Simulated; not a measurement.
# Calculated quadrupolar parameters for Si2Mo under strain

The cell is an entry of the Crystallography Open Database (COD), relaxed with PBE at fixed cell and then changed (z compressed by 2 %, ions relaxed).

```
Si Mo
1.0
    -1.60000    1.60000    3.85189
     1.60000   -1.60000    3.85189
     1.60000    1.60000   -3.85189
Si Mo
2 1
Direct
  0.33466 0.33466 0.00000
  0.66534 0.66534 0.00000
  0.00000 0.00000 0.00000
```

Atom numbers follow the list; atoms alike are taken as one site, whose name carries the number of the first.

Level of theory: DFT, PBE, plane waves and PAW, scalar-relativistic, 420 eV cutoff, Γ-centred 20×20×20 k-points, Fermi–Dirac smearing 0.05 eV.

V_zz is the principal component of the electric field gradient with the largest magnitude, η = (V_xx − V_yy)/V_zz and C_Q = eQV_zz/h.

Mo-97: I = 5/2, Q = 255.0 mb. Nuclear quadrupole moments: year-2017 set (Pyykkö).

```tsv
site	atoms (order as listed)	first shell	V_xx, V_yy, V_zz (10²¹ V/m²)	η	C_Q (MHz)
Si	1, 2	1 Si at 2.55 Å, 5 Mo at 2.58–2.60 Å; also 4 Si at 2.61 Å	0.76, 0.76, -1.51	0.00	–
Mo	3	10 Si at 2.58–2.60 Å	4.26, 4.26, -8.52	0.00	-52.5
```

An axis of threefold or higher order runs through Si and Mo, so V_zz lies along it and η is zero.

Si has no stable isotope with a ground-state quadrupole moment in the table, so no C_Q is given.

With no gap above 0.1 eV, as in a metal, the gradients can converge slowly in k. Without spin–orbit coupling (the program notes it for Mo) the gradients can shift by some per cent, and by up to a factor of two, as the program warns. At this changed cell the PBE pressure is 8 GPa.

Cost: the run behind this (3 atoms in its input) took 41 s on one thread of Arm Neoverse V1, with a peak memory of 0.66 GiB. Command: `dft run input.yaml --threads 1 --pin off --max-ram 3072MiB --backend cpu --events-out ev --progress --plain --runs-dir out`. The host was shared, so the time is rough. The program was a development build.
